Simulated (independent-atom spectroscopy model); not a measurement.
Model calculation of the refractive index n = 1 − δ + i β from Henke atomic scattering factors, independent atoms; the tables cover 30 eV to 30 keV.

The intended calculation: Pr₃Ga₁₀Ni, density 7.065 g/cm³, photon energy 676.8 eV.

Question: This was typed. What does the program do?

```yaml
formula: Pr3Ga10Ni
density: -7.065   # g/cm3
photon_energy: 676.8   # eV
```

Answer: It refuses the input: density must be positive. The density has a minus sign. The sound input gives δ = 1.766e-03 and β = 4.312e-04.
